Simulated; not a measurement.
**Notes on ThSi2Pd2**

```
Si Pd Th
1.0
     0.00000    4.21515    0.00000
     4.21515    0.00000    0.00000
     2.10758    2.10758   -4.84627
Si Pd Th
2 2 1
Direct
  0.37500 0.37500 0.25000
  0.62500 0.62500 0.75000
  0.75000 0.25000 0.50000
  0.25000 0.75000 0.50000
  0.00000 0.00000 0.00000
```

Single point with r2SCAN, no spin polarisation. Cutoff 500 eV, PAW datasets, 9×9×9 Γ-centred k mesh, fermi-dirac filling (width 0.1 eV).

- Stress: The pressure is 7.2 GPa (compression positive), so with the atoms held at these fractions the cell would first expand; the forces are large, so a full relaxation may end otherwise. The principal stresses 6.8, 6.8, 8.0 GPa differ, so its shape would change too.
- Forces: The largest is on Si1 (and as large on other atoms): 1.00 eV/Å, components (0.00, 0.00, 1.00). It makes 0° with the line to a nearest neighbour, Si2 at 2.42 Å, pointing towards it.
- Formation energy: -0.94 eV an atom against the elements' usual phases (free molecules for gases, crystals otherwise, with no correction for O₂ or N₂), so it is bound against them; other compounds may still compete. Relaxing would lower it.
- Electronic structure: It is a metal, with about 2.1 states/eV a cell as the mean within 0.25 eV of the Fermi level, mostly Si p (27 %), Th d (27 %) and Pd d (23 %).
- Charges: Bader charges in e: Th +1.88, Si -0.01, Pd -0.93. In the mean Th gives up most and Pd takes most.

Origin: a known structure type with other elements, at an estimated volume, so it need not be a known compound.

The run behind this (5 atoms in its input) needed 74 s of wall time on one thread (processor not recorded). The program was a development build.
